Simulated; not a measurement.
Two inputs for RbMgH₃

This input was run with an electronic-structure code:

```yaml
crystal:
  lattice:
    - [5.8866950313, 0.0, 0.0]
    - [-2.9433475156, 5.0980274414, 0.0]
    - [0.0, 0.0, 14.28385677]
  atoms:
    - { symbol: Rb, position: [0.0, 0.0, 0.25] }
    - { symbol: Rb, position: [0.0, 0.0, 0.75] }
    - { symbol: Rb, position: [0.6666666667, 0.3333333333, 0.90451189] }
    - { symbol: Rb, position: [0.3333333333, 0.6666666667, 0.40451189] }
    - { symbol: Rb, position: [0.3333333333, 0.6666666667, 0.09548811] }
    - { symbol: Rb, position: [0.6666666667, 0.3333333333, 0.59548811] }
    - { symbol: Mg, position: [0.6666666667, 0.3333333333, 0.34585807] }
    - { symbol: Mg, position: [0.3333333333, 0.6666666667, 0.84585807] }
    - { symbol: Mg, position: [0.3333333333, 0.6666666667, 0.65414193] }
    - { symbol: Mg, position: [0.6666666667, 0.3333333333, 0.15414193] }
    - { symbol: Mg, position: [0.0, 0.0, 0.0] }
    - { symbol: Mg, position: [0.0, 0.0, 0.5] }
    - { symbol: H, position: [0.95218321, 0.476091605, 0.25] }
    - { symbol: H, position: [0.476091605, 0.95218321, 0.75] }
    - { symbol: H, position: [0.476091605, 0.523908395, 0.75] }
    - { symbol: H, position: [0.523908395, 0.476091605, 0.25] }
    - { symbol: H, position: [0.523908395, 0.04781679, 0.25] }
    - { symbol: H, position: [0.04781679, 0.523908395, 0.75] }
    - { symbol: H, position: [0.833895305, 0.66779061, 0.42015044] }
    - { symbol: H, position: [0.33220939, 0.166104695, 0.42015044] }
    - { symbol: H, position: [0.833895305, 0.166104695, 0.42015044] }
    - { symbol: H, position: [0.166104695, 0.833895305, 0.92015044] }
    - { symbol: H, position: [0.66779061, 0.833895305, 0.57984956] }
    - { symbol: H, position: [0.166104695, 0.33220939, 0.92015044] }
    - { symbol: H, position: [0.33220939, 0.166104695, 0.07984956] }
    - { symbol: H, position: [0.166104695, 0.33220939, 0.57984956] }
    - { symbol: H, position: [0.166104695, 0.833895305, 0.57984956] }
    - { symbol: H, position: [0.833895305, 0.166104695, 0.07984956] }
    - { symbol: H, position: [0.833895305, 0.66779061, 0.07984956] }
    - { symbol: H, position: [0.66779061, 0.833895305, 0.92015044] }
kpoints:
  mp_grid: { grid: [6, 6, 2] }
scf:
  occupations: { method: fermi_dirac, width: 0.3 }
  lower_state_search: standard
hamiltonian:
  xc: pbe
  pseudopotentials: { kind: paw }
output:
  forces: true
  stress: true
  populations: true
  efg:
    quadrupole_moments_barn: { Rb: 0.1335, Mg: 0.1994, H: 0.00285783 }
    contact_densities: true
```

```sh
dft run input.yaml --threads 1 --pin off --max-ram 2560MiB --backend cpu --events-out ev --progress --plain --runs-dir out
```

It converged. Of its output the block on the nuclei alone is shown, without the SCF iterations, energies, forces and stress (one atom of each set):

```
--- PAW observables at the nuclei: V_zz in 10²¹ V/m², potentials from the cell's mean, atoms counted from 1 ---
  atom   1  Rb V_zz =    +0.714981   η = 0.0000   by run symmetry: allowed   C_q = +2.3080 MHz
            electrostatic potential = -5303.509980 V   contact ρ = 361971.410968 e/Å³
  atom   3  Rb V_zz =    +0.367803   η = 0.0000   by run symmetry: allowed   C_q = +1.1873 MHz
            electrostatic potential = -5303.428627 V   contact ρ = 361971.739138 e/Å³
  atom   7  Mg V_zz =    -0.291283   η = 0.0000   by run symmetry: allowed   C_q = -1.4044 MHz
            electrostatic potential = -1099.113441 V   contact ρ = 7797.478492 e/Å³
  atom  11  Mg V_zz =    +0.138193   η = 0.0000   by run symmetry: allowed   C_q = +0.6663 MHz
            electrostatic potential = -1098.667034 V   contact ρ = 7797.402220 e/Å³
  atom  13  H  V_zz =    -0.252415   η = 0.0749   by run symmetry: allowed   C_q = -0.0174 MHz
            electrostatic potential = -41.069978 V   contact ρ = 2.844496 e/Å³
  atom  19  H  V_zz =    +0.482310   η = 0.0189   by run symmetry: allowed   C_q = +0.0333 MHz
            electrostatic potential = -40.676517 V   contact ρ = 2.816332 e/Å³
```

Problem. Can these gradients be trusted, and how do they compare with a run on standard settings?

Solution. They agree with the standard run. Against the standard input the change is `scf.occupations.width`: 0.02 → 0.3; `scf.lower_state_search`: not typed → standard. A site carries the number of its first atom; V_zz in 10²¹ V/m².

| site | atom | V_zz standard | η standard | V_zz here | η here |
| --- | --- | --- | --- | --- | --- |
| Rb1 | 1 | 0.72 | 0.00 | 0.71 | 0.00 |
| Rb3 | 3 | 0.36 | 0.00 | 0.37 | 0.00 |
| Mg7 | 7 | -0.29 | 0.00 | -0.29 | 0.00 |
| Mg11 | 11 | 0.14 | 0.00 | 0.14 | 0.00 |
| H13 | 13 | -0.25 | 0.08 | -0.25 | 0.07 |
| H19 | 19 | 0.48 | 0.02 | 0.48 | 0.02 |

No V_zz moves by more than 0.01. SCF iterations: 6 and 6.

On the reference run: Without spin–orbit coupling (the program notes it for Rb) the gradients can shift by some per cent, and by up to a factor of two, as the program warns.

Of two timed runs behind this (inputs of 30 atoms), the shorter needed 26 s of wall time and the longer 32 s, on one thread of Intel Xeon 6975P-C (Granite Rapids). The hosts were shared, so the times are rough. The program was a development build.
